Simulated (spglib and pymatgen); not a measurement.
```cif
data_N2Ti4
_chemical_formula_sum 'Ti4 N2'
_space_group_name_H-M_alt 'P42/mnm'
_space_group_IT_number 136
_space_group_name_Hall '-P 4n 2n'
_cell_length_a 4.94233
_cell_length_b 4.94233
_cell_length_c 3.02971
_cell_angle_alpha 90.000
_cell_angle_beta 90.000
_cell_angle_gamma 90.000
loop_
_atom_site_label
_atom_site_type_symbol
_atom_site_symmetry_multiplicity
_atom_site_Wyckoff_symbol
_atom_site_fract_x
_atom_site_fract_y
_atom_site_fract_z
_atom_site_occupancy
Ti1 Ti 4 f 0.29701 0.29701 0.00000 1
N1 N 2 a 0.00000 0.00000 0.00000 1
```

Task: What layers does a cut along (001) meet, and what is the surface unit cell?

Result: Surface mesh 4.942 Å × 4.942 Å, angle 90.0°, area 24.43 Å². The stacking repeats (up to a lateral shift) every 3.030 Å. Layers (atoms within 0.1 Å grouped), per mesh:

```csv
layer,height (Å),atoms,gap to next (Å)
1,0.00,N Ti2,1.51
2,1.51,N Ti2,1.51
```

Coordinates from mp-8282 of the Materials Project (computed, not measured). Worked out with spglib and pymatgen to 0.01 Å.
